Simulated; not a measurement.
La₂WN₄, first-principles data

La2WN4:
```xyz
7
Lattice="-1.9980 1.9980 6.3758 1.9980 -1.9980 6.3758 1.9980 1.9980 -6.3758" Properties=species:S:1:pos:R:3 pbc="T T T"
W      0.0000     0.0000     0.0000
La     0.0000     0.0000     4.5247
La     0.0000     0.0000     8.2270
N      0.0000     1.9980     0.0000
N      1.9980     0.0000     0.0000
N      0.0000     0.0000     2.0789
N      0.0000     0.0000    10.6728
```

Space group I4/mmm (No. 139); conventional cell a = b = 3.9961 Å, c = 12.7517 Å, α = β = γ = 90.00°.

Method: the unnamed program at the PBE level (PAW). Structure relaxed to zero pressure with the same functional. Other levels are named where they apply.

**Cell and energy**

* **Volume per atom**: 14.54 Å³
* **Density**: 8.44 g/cm³
* **Formation energy from the elements (no fitted shifts)**: -1.10 eV/atom

**Electronic structure**

- Electronic character: metallic (no gap)
- Density of states at the Fermi level: 0.15 states/eV per atom (mean over ±0.08 eV)

**Magnetism**

Magnetic order: non-magnetic (starting moments vanished)

**Mechanics**

- Bulk modulus (Birch–Murnaghan fit): 190 GPa
- Pressure derivative B′: 4.6

The start of the workflow was typed in or built on a structure type; neither database checked (COD, Materials Project) lists it. Whether it is the stable phase at ambient conditions was not checked. The cell was relaxed with PBE under the symmetry of its start; whether a distortion lowers the energy is not shown. The workflow began spin-polarised and lost its moments. The cell computed holds one magnetic atom, so no antiferromagnetic order was within reach. The references are the lowest solids computed at this level, not always the standard phases (solids in place of the gases). Scalar-relativistic: spin–orbit coupling is off unless named, which matters more the heavier the elements.

Potentials: the earlier of the program's two PAW sets.
